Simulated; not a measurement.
A run. Input:

Input:
```yaml
crystal:
  lattice:
    - [4.3893115643, 0.0, 0.0]
    - [0.0, 4.3893115643, 0.0]
    - [0.0, 0.0, 4.3893115643]
  atoms:
    - { symbol: Cs, position: [0.0, 0.0, 0.0] }
    - { symbol: Br, position: [0.5, 0.5, 0.5] }
kpoints:
  mp_grid: { grid: [6, 6, 6] }
basis: { xc_grid: 2 }
hamiltonian:
  xc: pbe
  pseudopotentials: { kind: paw }
scf:
  occupations: { method: gaussian, width: 0.01 }
relax:
  f_tol: 0.002
  max_steps: 60
  cell: { stress_tol: 0.004 }
output: { eigenvalues: true }
```

Output (shortened):

```
Pseudopotential: Cs, paw, valence charge 9
Pseudopotential: Br, paw, valence charge 7
Functional definition: PBE
Crystal: 2 atoms, lattice volume = 84.565 Å³
Basis set: ecut = 420 eV, 1647 PW (Γ), exchange–correlation on 60×60×60 points (8 copies of the dense FFT grid, shifted against one another)
Bands: 12, of which v1, the nominal top of the filled ones, is band 8 counted from 1 (7 counted from 0)
Symmetry: 48 space group operations
Space group: Pm-3m (ITA 221), of the structure as read, at distance tolerance 4.4e-5 Å
k-points: 20 of 216
SCF iter   1: F=—  HF=-8457.482165 eV  |F-HF|=—  |Δ(HF+E_count)|=         —  Δρ=3.10e-4  dr2=8.17e-5  ethr=1.77e-3  ⟨swp⟩=8.4  Hψ=1775  notcnv=0
preconditioner: auto → Resta (q_TF=auto, 2.067 Å⁻¹)
SCF iter   2: F=—  HF=-8457.482651 eV  |F-HF|=—  |Δ(HF+E_count)|=   4.86e-4  Δρ=2.13e-4  dr2=5.47e-5  ethr=5.11e-7  ⟨swp⟩=3.1  Hψ=774  notcnv=0
SCF iter   3: F=—  HF=-8457.482784 eV  |F-HF|=—  |Δ(HF+E_count)|=   1.33e-4  Δρ=9.31e-5  dr2=7.00e-6  ethr=3.42e-7  ⟨swp⟩=2.0  Hψ=459  notcnv=0
SCF iter   4: F=—  HF=-8457.482794 eV  |F-HF|=—  |Δ(HF+E_count)|=   9.89e-6  Δρ=4.59e-5  dr2=2.31e-6  ethr=4.37e-8  ⟨swp⟩=2.2  Hψ=368  notcnv=0
iter 5 did not close the SCF: its close was put off for the readings that it lacked (scf_convergence_deferred on its scf_iter line)
SCF iter   5: F=-8457.482794 eV  HF=-8457.482794 eV  |F-HF|=9.15e-9  |Δ(HF+E_count)|=   1.83e-7  Δρ=2.92e-6  dr2=7.04e-9  ethr=1.45e-8  ⟨swp⟩=2.0  Hψ=360  notcnv=0
SCF iter   6: F=-8457.482794 eV  HF=-8457.482794 eV  |F-HF|=5.46e-12  |Δ(HF+E_count)|=   1.34e-8  Δρ=3.54e-7  dr2=1.81e-10  ethr=4.40e-11  ⟨swp⟩=2.7  Hψ=909  notcnv=0
SCF 1 converged in 6 iterations: F = -8457.482794 eV  dr2 = 1.81e-10
relax step   1: F+E_penalty+E_count = -8457.48279371 eV  Δ(F+E_penalty+E_count) = +0.000e0 eV  max|allowed force component| = 0.0 eV/Å  Δτ_max = 0.0000 Å  P = +0.004 GPa  Ω = 84.565 Å³  (6 SCF iters, dr2 threshold 1.00e-7 eV, accepted)
Crystal: 2 atoms, lattice volume = 84.575 Å³
iter 1 solved again at ethr=9.23e-11 eV; its pass at ethr=3.10e-3 eV (dr2=1.48e-8 eV) is discarded
SCF iter   1: F=—  HF=-8457.482791 eV  |F-HF|=—  |Δ(HF+E_count)|=         —  Δρ=2.46e-6  dr2=1.40e-8  ethr=9.23e-11  ⟨swp⟩=3.5  Hψ=1991  notcnv=0
preconditioner: auto → Resta (q_TF=auto, 2.067 Å⁻¹)
SCF iter   2: F=—  HF=-8457.482794 eV  |F-HF|=—  |Δ(HF+E_count)|=   2.56e-6  Δρ=1.15e-6  dr2=2.68e-9  ethr=8.78e-11  ⟨swp⟩=2.0  Hψ=402  notcnv=0
SCF iter   3: F=—  HF=-8457.482794 eV  |F-HF|=—  |Δ(HF+E_count)|=  9.04e-10  Δρ=4.47e-7  dr2=2.02e-10  ethr=1.68e-11  ⟨swp⟩=2.0  Hψ=354  notcnv=0
SCF iter   4: F=-8457.482794 eV  HF=-8457.482794 eV  |F-HF|=4.37e-11  |Δ(HF+E_count)|=  2.18e-11  Δρ=1.29e-7  dr2=1.56e-11  ethr=1.00e-12  ⟨swp⟩=5.0  Hψ=918  notcnv=0
SCF 2 converged in 4 iterations: F = -8457.482794 eV  dr2 = 1.56e-11
relax step   2: F+E_penalty+E_count = -8457.48279369 eV  Δ(F+E_penalty+E_count) = +2.310e-8 eV  max|allowed force component| = 0.0 eV/Å  Δτ_max = 0.0000 Å  P = +0.003 GPa  Ω = 84.575 Å³  energy of the carried Pulay correction = -2.548e-7 eV  (4 SCF iters, dr2 …
Crystal: 2 atoms, lattice volume = 84.575 Å³
iter 1 solved again at ethr=2.06e-6 eV; its pass at ethr=3.10e-3 eV (dr2=3.30e-4 eV) is discarded
SCF iter   1: F=—  HF=-8457.482790 eV  |F-HF|=—  |Δ(HF+E_count)|=         —  Δρ=1.29e-6  dr2=7.19e-10  ethr=2.06e-6  ⟨swp⟩=3.3  Hψ=2465  notcnv=0
preconditioner: auto → Resta (q_TF=auto, 2.067 Å⁻¹)
SCF iter   2: F=—  HF=-8457.482794 eV  |F-HF|=—  |Δ(HF+E_count)|=   4.13e-6  Δρ=6.12e-7  dr2=1.01e-10  ethr=4.49e-12  ⟨swp⟩=4.7  Hψ=763  notcnv=0
SCF iter   3: F=—  HF=-8457.482794 eV  |F-HF|=—  |Δ(HF+E_count)|=  9.86e-10  Δρ=4.24e-7  dr2=5.32e-11  ethr=6.34e-13 (applied; sched 1.00e-12)  ⟨swp⟩=2.0  Hψ=312  notcnv=0
SCF iter   4: F=—  HF=-8457.482794 eV  |F-HF|=—  |Δ(HF+E_count)|=  8.64e-10  Δρ=9.34e-8  dr2=4.32e-12  ethr=3.33e-13 (applied; sched 1.00e-12)  ⟨swp⟩=2.0  Hψ=386  notcnv=0
SCF iter   5: F=—  HF=-8457.482794 eV  |F-HF|=—  |Δ(HF+E_count)|=  2.73e-11  Δρ=5.52e-8  dr2=1.21e-12  ethr=2.70e-14 (applied; sched 1.00e-12)  ⟨swp⟩=2.5  Hψ=396  notcnv=0
SCF iter   6: F=—  HF=-8457.482794 eV  |F-HF|=—  |Δ(HF+E_count)|=  9.09e-12  Δρ=2.95e-8  dr2=3.47e-13  ethr=7.53e-15 (applied; sched 1.00e-12)  ⟨swp⟩=2.3  Hψ=357  notcnv=0
SCF iter   7: F=—  HF=-8457.482794 eV  |F-HF|=—  |Δ(HF+E_count)|=  3.64e-12  Δρ=1.86e-8  dr2=1.33e-13  ethr=1.00e-12  ⟨swp⟩=4.0  Hψ=783  notcnv=0
SCF iter   8: F=-8457.482794 eV  HF=-8457.482794 eV  |F-HF|=1.82e-12  |Δ(HF+E_count)|=  1.82e-12  Δρ=7.21e-9  dr2=2.00e-14  ethr=1.00e-12  ⟨swp⟩=4.0  Hψ=784  notcnv=0
SCF 3 converged in 8 iterations: F = -8457.482794 eV  dr2 = 2.00e-14
relax step   3: F+E_penalty+E_count = -8457.48279369 eV  Δ(F+E_penalty+E_count) = -9.095e-12 eV  max|allowed force component| = 0.0 eV/Å  Δτ_max = 0.0000 Å  P = +0.003 GPa  Ω = 84.575 Å³  stress off target by 2.95e-3 GPa  SCF on the basis re-selected at this …
basis re-selected at this cell: Δ(F+E_penalty+E_count) = -9.095e-12 eV, ΔP = +0.000 GPa vs the last step
the relaxation is at rest under the 48 symmetry operations that the run kept from its start: a minimum is not shown …
SCF converged after 8 iterations
Stability not checked: this state was not tested for a lower state beside it, because too few of the mixer's solves of this state at the end of the SCF gave a …
Free energy (F): -8457.482794 eV
Harris-Foulkes:  -8457.482794 eV  (|F-HF|=1.82e-12)
Internal energy: -8457.482794 eV  (E = F + TS)
E sigma→0 (E₀):  -8457.482794 eV
Fermi energy:    4.659880 eV
--- Per-component energies (eV) ---
  E_band       = -66.511361
  E_kinetic    = 276.187019
  E_local      = -440.847791  (includes V_loc(G=0)·N_el)
  E_nonlocal   = 100.226897
  E_hartree    = 130.662534
  E_xc         = -439.693215
  E_vxc        = -231.138097  (∫ρ·V_xc dr)
  E_paw        = -7313.280350  (= ΣΔE_a)
  E_vpaw       = -32.264456  (= ΣTr[D̂ρ^β])
  E_aug_tail   = -0.000002  (compensation charges beyond the density's cutoff)
  E_ewald      = -770.737886
  E_smearing   =  0.000000  (= −TS)
  E_closure    = 0.000000  (closes the sum)
  Σ components = -8457.482794   (vs F -8457.482794, Δ=0.00e0)
  [band-id]    e_kinetic+e_local+e_nonlocal+2·e_hartree+e_vxc+e_vpaw+e_augmentation_tail = -66.511362   (vs E_band -66.511361, Δ=-1.24e-6)
--- Forces (eV/Å), atoms counted from 1 ---
  atom   1  Cs     0.00000000     0.00000000     0.00000000
  atom   2  Br     0.00000000     0.00000000     0.00000000
  max |Σ_I F_I| component: 0.0 eV/Å
--- Stress (GPa, compression-positive) ---
        0.002947       0.000000       0.000000
        0.000000       0.002947       0.000000
        0.000000       0.000000       0.002947
  P = ⅓ Tr σ = 0.0029 GPa (0.029 kbar)
--- Band table (eV; the first three rows and the last of 20) ---
  k-point 0: bands = ["-17.3445", "-9.7560", "-3.9689", "-3.9689", "-3.9689", "2.5120", "2.5120", "2.5120", "6.7871", "7.5097", "7.5097", "11.4323"]
  k-point 1: bands = ["-17.3348", "-9.7564", "-4.0593", "-3.9491", "-3.9491", "2.1529", "2.4748", "2.4748", "7.3899", "7.6731", "8.0472", "11.2731"]
  k-point 2: bands = ["-17.3152", "-9.7583", "-4.2265", "-3.9087", "-3.9087", "1.5846", "2.3977", "2.3977", "8.1039", "8.6587", "9.2543", "11.1297"]
  k-point 19: bands = ["-17.2382", "-9.6065", "-4.3071", "-4.3071", "-4.3071", "1.5095", "1.5095", "1.5095", "10.5299", "10.5299", "10.5299", "11.3402"]
--- Relaxed structure (2 steps of the walk, 2 accepted, 1 SCFs on fresh bases) ---
  F+E_penalty+E_count = -8457.48279369 eV   max|allowed force component| = 0.0 eV/Å   (the final SCF, on the basis selected at the relaxed cell)
  cell:  # Å, volume = 84.5748 Å³
    - [4.389486389809145, 0.0, 0.0]
    - [0.0, 4.389486389809145, 0.0]
    - [0.0, 0.0, 4.389486389809145]
  atoms:
    - { symbol: Cs, position: [0.0, 0.0, 1.5709099088952725e-89] }
    - { symbol: Br, position: [0.5, 0.5, 0.5] }
```

Cost: roughly 6 core-seconds on shared cores.

Symmetry was held in the PBE relaxation. Scalar-relativistic: spin–orbit coupling is off unless named, which matters more the heavier the elements.

Potentials: the later of the program's two PAW sets.

The program is a plane-wave DFT code.
